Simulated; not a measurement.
ZnGe2O:
```xyz
4
Lattice="1.8300 1.0566 6.1476 -1.8300 1.0566 6.1476 0.0000 -2.1131 6.1476" Properties=species:S:1:pos:R:3 pbc="T T T"
Zn     0.0000     0.0000    18.0227
O      0.0000     0.0000    16.0211
Ge     0.0000     0.0000     9.6073
Ge     0.0000     0.0000     7.0660
```

Relaxed with r²SCAN.

Problem. Give the Bader charges and basin volumes of the independent atoms, r²SCAN (plane waves, PAW).

Solution. 

```csv
atom,Bader charge (e),Bader volume (Å³)
Zn1,+0.46,15.2
O2,-1.21,13.5
Ge3,+0.94,17.9
Ge4,-0.19,24.7
```

Space group R3m. The start of the workflow was typed in or built on a structure type; neither database checked (COD, Materials Project) lists it. Its standing as an ambient phase is unchecked. The cell was relaxed with r²SCAN under the symmetry of its start; whether a distortion lowers the energy is not shown. The volume moved by 23 % from the start of the relaxation.

Potentials: the earlier of the program's two PAW sets. The files were generated under PBE; for other functionals the program regenerates the frozen cores, and for LDA and PBEsol the local potential too.
